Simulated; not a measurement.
**Ti3AlC, first-principles data**

Ti₃AlC:
```yaml
crystal:
  lattice:
    - [4.17865, 0.00000, 0.00000]
    - [0.00000, 4.17865, 0.00000]
    - [0.00000, 0.00000, 4.17865]
  atoms:
    - { symbol: Ti, position: [0.50000, 0.50000, 0.00000] }
    - { symbol: Ti, position: [0.00000, 0.50000, 0.50000] }
    - { symbol: Ti, position: [0.50000, 0.00000, 0.50000] }
    - { symbol: Al, position: [0.00000, 0.00000, 0.00000] }
    - { symbol: C, position: [0.50000, 0.50000, 0.50000] }
```

Space group Pm-3m (No. 221), anti-perovskite; conventional cell a = b = c = 4.179 Å, α = β = γ = 90.00°.

Method: PBE (plane waves, PAW). Geometry: relaxed at this level of theory. Other levels are named where they apply.

Cell and energy:

```
Item                                                           Value
-----------------------------------------------------  -------------
Volume per atom                                             14.59 Å³
Density                                                   4.16 g/cm³
Formation energy from the elements (no fitted shifts)  -0.60 eV/atom
```

Electronic structure:

```
Item                                                                         Value
------------------------------------  --------------------------------------------
Electronic character                                             metallic (no gap)
Density of states at the Fermi level  0.57 states/eV per atom (mean over ±0.08 eV)
```

Mechanics:

```
Item                                                                           Value
--------------------------------------------  --------------------------------------
Bulk modulus (Birch–Murnaghan fit)                                           153 GPa
Pressure derivative B′                                                           4.0
Elastic constants (relaxed ions, GPa)              C11 = 310, C12 = 74.4, C44 = 82.7
Mechanical stability                          stable (all eigenvalues of C positive)
Hill bulk and shear moduli                                          153 and 95.3 GPa
Young's modulus                                                              237 GPa
Poisson's ratio                                                                 0.24
Debye temperature from the elastic constants                                   647 K
```

Phonons:

```
Item                                           Result
-----------------------------  ----------------------
Highest zone-centre frequency                84.4 meV
Zone-centre stability          no imaginary mode at Γ
```

Charges:

```
Quantity                               Value
-------------  -----------------------------
Bader charges  Ti +1.14, Al -1.14, C -2.28 e
```

The workflow started from a Materials Project entry (that database holds measured and hypothetical structures alike); the Crystallography Open Database copy checked does not list it. Its standing as an ambient phase is unchecked. Symmetry was held in the PBE relaxation. No spin polarisation was allowed. As this level gives no gap, shear constants depend on the k-mesh and smearing (Fermi–Dirac, 0.1 eV here). As this level gives no gap, phonon frequencies hold no LO–TO term and depend on the k-mesh and smearing (Fermi–Dirac, 0.1 eV here). The references are the lowest solids computed at this level, not always the standard phases.

Potentials: the later of the program's two PAW sets.
